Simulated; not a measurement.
**What a change of settings does to a run on H2Pb**

The structure comes from a relaxation in the same program, started in the CdI2 type, and has space group P-3m1. Whether it is a known phase or the ground state wasn't checked.

First run: DFT, PBE, all-electron PAW with datasets made for the crystal, scalar-relativistic.

Command: `dft run input.yaml --threads 1 --pin off --max-ram 4096MiB --backend cpu --events-out ev --progress --plain --runs-dir out` The run took 17 s on 1 thread of Arm Neoverse N1 (shared host), peak memory 0.42 GiB.

```yaml
crystal:
  lattice:
    - [3.7500520039, 0.0, 0.0]
    - [-1.8750260019, 3.2476403009, 0.0]
    - [0.0, 0.0, 3.6439737521]
  atoms:
    - { symbol: Pb, position: [0.0, 0.0, 0.0] }
    - { symbol: H, position: [0.3333333333, 0.6666666667, 0.2286228593] }
    - { symbol: H, position: [0.6666666667, 0.3333333333, 0.7713771407] }
kpoints:
  mp_grid: { grid: [11, 11, 6] }
  band_path:
    path:
      - [0.0, 0.0, 0.0]
      - [0.5, 0.0, 0.0]
      - [0.3333333333, 0.3333333333, 0.0]
      - [0.0, 0.0, 0.0]
      - [0.0, 0.0, 0.5]
      - [0.5, 0.0, 0.5]
      - [0.3333333333, 0.3333333333, 0.5]
      - [0.0, 0.0, 0.5]
      - [0.5, 0.0, 0.5]
    npoints: 8
scf:
  occupations: { method: fermi_dirac, width: 0.05 }
hamiltonian:
  xc: pbe
  pseudopotentials: { kind: all_electron, datasets: crystal }
output:
  forces: true
  stress: true
  eigenvalues: true
  efg: { contact_densities: true }
```

Result: converged; pressure 0.02 GPa; no gap on the k mesh; 7 SCF iterations.

No spin–orbit coupling, which matters for the heavy atoms here.

The input is then changed:

```diff
@@ -9,5 +9,5 @@
     - { symbol: H, position: [0.6666666667, 0.3333333333, 0.7713771407] }
 kpoints:
-  mp_grid: { grid: [11, 11, 6] }
+  mp_grid: { grid: [6, 6, 3] }
   band_path:
     path:
@@ -24,4 +24,6 @@
 scf:
   occupations: { method: fermi_dirac, width: 0.05 }
+  n_extra_bands: 32
+  mixing: { preconditioner: resta }
 hamiltonian:
   xc: pbe
```

**Question.** Predict the outcome of the changed run.

**Answer.** It converged; energy at zero smearing +40.2 meV/atom from the first run; pressure -0.04 GPa; largest force 0.103 eV/Å; no gap on the k mesh; 7 SCF iterations.
